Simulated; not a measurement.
TiS₂:
```cif
data_S2Ti
_chemical_formula_sum 'Ti1 S2'
_space_group_name_H-M_alt 'P 1'
_space_group_IT_number 1
_cell_length_a 3.41483
_cell_length_b 3.41483
_cell_length_c 5.78888
_cell_angle_alpha 90.000
_cell_angle_beta 90.000
_cell_angle_gamma 120.000
loop_
_space_group_symop_operation_xyz
  'x, y, z'
loop_
_atom_site_label
_atom_site_type_symbol
_atom_site_fract_x
_atom_site_fract_y
_atom_site_fract_z
_atom_site_occupancy
Ti1 Ti 0.00000 0.00000 0.00000 1
S1 S 0.33333 0.66667 0.24214 1
S2 S 0.66667 0.33333 0.75786 1
```

Relaxed with r²SCAN+D4.

### Question
Give the optical modes at the zone centre with their infrared activity from DFPT, r²SCAN+D4 (plane waves, PAW).

### Answer
Transverse frequencies, without the LO–TO term; a row sums one degenerate level.

```
ω (cm⁻¹)  degeneracy  IR ((D/Å)²/amu)     activity  symmetry
--------  ----------  ---------------  -----------  --------
100                2           109.22           IR        Eu
250                2             0.00  IR-inactive        Eg
342                1             0.00  IR-inactive       A1g
377                1             3.20           IR       A2u
```

### Question
How high does the top mode go among those that the LO–TO term moves?

### Answer
332 cm⁻¹ for q along x, 332 cm⁻¹ for q along y, 397 cm⁻¹ for q along z.

Space group P-3m1 (CdI2 type). The cell was relaxed with r²SCAN+D4 under the symmetry of its start; phonons on a q-mesh show no instability. No spin polarisation was allowed.

Potentials: the later of the program's two PAW sets.
